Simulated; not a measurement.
SiO2 in space group P3_121 (No. 152; O on 6c, Si on 3a) under volume change, plane-wave PAW LDA, shape and atoms relaxed at each volume.

| V (Å³/atom) | E − E(relaxed) (meV/atom) | P (GPa) | gap on the k-mesh (eV) |
|---|---|---|---|
| 11.127 | 13.2 | 4.32 | 6.16 |
| 11.494 | 5.4 | 2.57 | 6.04 |
| 11.861 | 1.2 | 1.15 | 5.94 |
| 12.228 | 0.0 | 0.00 | 5.83 |
| 12.595 | ___ | ___ | ___ |
| 12.962 | ___ | ___ | ___ |
| 13.328 | 8.6 | -2.25 | 5.56 |

### Question
Complete the blanks.

### Answer

- 12.962, E − E(relaxed) (meV/atom): 4.1
- 12.962, P (GPa): -1.71
- 12.962, gap on the k-mesh (eV): 5.65
- 12.595, E − E(relaxed) (meV/atom): 1.1
- 12.595, P (GPa): -0.85
- 12.595, gap on the k-mesh (eV): 5.74

### Question
What does a third-order Birch–Murnaghan fit give for V₀, B₀ and B′?

### Answer
V₀ = 12.23 Å³/atom, B₀ = 34.3 GPa, B′ = 6.1.

### Question
How does the gap respond to pressure near equilibrium?

### Answer
dE_g/d ln V ≈ -3.3 eV, so dE_g/dP = −(dE_g/d ln V)/B₀ ≈ 96 meV/GPa (for the gap sampled on this mesh).

The LDA relaxation kept the symmetry of its start; phonons on a q-mesh show no instability.

Potentials: the later of the program's two PAW sets.
